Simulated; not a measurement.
NaInSe$_{2}$ in space group R-3m (No. 166; Na on 3b, Se on 6c, In on 3a) at seven volumes, the unnamed program at the PBE level (PAW), shape and atoms relaxed at each. One row is withheld.

| V (Å³/atom) | P (GPa) | gap on the k-mesh (eV) |
|---|---|---|
| 22.669 | 4.41 | 1.04 |
| 23.416 | 2.66 | 1.04 |
| 24.163 | 1.22 | 1.04 |
| 24.911 | 0.00 | 0.98 |
| 25.658 | -1.03 | 0.88 |
| 26.405 | -1.91 | 0.79 |
| 27.153 | ? | ? |

**Question.** Fit the shown pressures and predict the withheld one.

**Answer.** P = (3/2)B₀(x^(7/2) − x^(5/2))[1 + (3/4)(B′ − 4)(x − 1)] with x = (V₀/V)^(2/3). Least squares on the six rows gives V₀ = 24.907 Å³/atom, B₀ = 37.4 GPa, B′ = 4.73. At V = 27.153, x = 0.9441 and P = -2.63 GPa. The run itself gave -2.65 GPa.

**Question.** Do the same for the gap.

**Answer.** A parabola in y = ln(V/V₀) gives E_g = 0.98 + (-2.3)y + (-17)y² eV; at y = 0.0863 that is 0.65 eV. The run gave 0.70 eV, so this parabola does not carry over to the larger volume. The shown gaps are flat under compression and fall steadily on expansion, which a parabola follows poorly; the band edges may move to other bands or points.

The workflow started from an entry of the Crystallography Open Database (COD). Whether it is the stable phase at ambient conditions was not checked. The cell was relaxed with PBE under the symmetry of its start; whether a distortion lowers the energy is not shown. Spin–orbit coupling is left out wherever it is not named.

Potentials: the later of the program's two PAW sets.
